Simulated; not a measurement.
## Is this TaTiSi₄ stable against decomposition?

Method: DFT PBE, scalar-relativistic, plane waves, PAW. All cells share a 420 eV cutoff and Γ-centred k meshes spaced at most about 0.3 Å⁻¹ (about 0.25 or finer for metals, 2π included). No spin polarisation.

The zero of energy is the elements' standard structures at the same level; no fitted shifts are applied.

Temperature and zero-point effects are left out. For metals, differences of a few meV/atom aren't resolved. These runs have no spin–orbit coupling, which can matter for Ta.

The competitors are the elements and 10 reference phases of this chemical system (from databases or known types, among them Ta2Si, Ta3Si, Ta5Si3, TaSi2, TaTi, TaTi3, Ti5Si3, Ti5Si4), relaxed at the same level; other known phases may be missing.

The candidate was reached from: Ti/Ta ordered on a cell of TiSi2.

```cif
data_structure
_symmetry_space_group_name_H-M 'P 1'
_symmetry_Int_Tables_number 1
_cell_length_a 5.9984
_cell_length_b 4.9431
_cell_length_c 4.8093
_cell_angle_alpha 75.900
_cell_angle_beta 53.057
_cell_angle_gamma 51.042
_cell_volume 86.53
loop_
_atom_site_label
_atom_site_type_symbol
_atom_site_fract_x
_atom_site_fract_y
_atom_site_fract_z
_atom_site_occupancy
Ti1 Ti 0.75000 0.75000 0.75000 1
Ta1 Ta 0.50000 0.50000 0.50000 1
Si1 Si 0.09585 0.40415 0.09585 1
Si2 Si 0.40415 0.09585 0.40415 1
Si3 Si 0.16072 0.83928 0.16072 1
Si4 Si 0.83928 0.16072 0.83928 1
```

The lowest competing mixture at this composition:

| phase | space group | source | share of atoms | ΔE_f (eV/atom) |
| --- | --- | --- | --- | --- |
| TaSi2 | P6_422 (No. 181) | COD | 0.5000 | -0.479 |
| TiSi2 | Cmcm (No. 63) | Materials Project | 0.5000 | -0.566 |

Q: What are the hull's energy here, the candidate's formation energy and its margin?

A: The hull lies at -0.522 eV/atom, the weighted sum of the last column. The candidate has -0.522 eV/atom, which is level with it within the noise. The candidate matches no cell in the subsets of the Crystallography Open Database and the Materials Project at hand. It holds Si–Si bonds in all directions (shortest 2.53 Å).
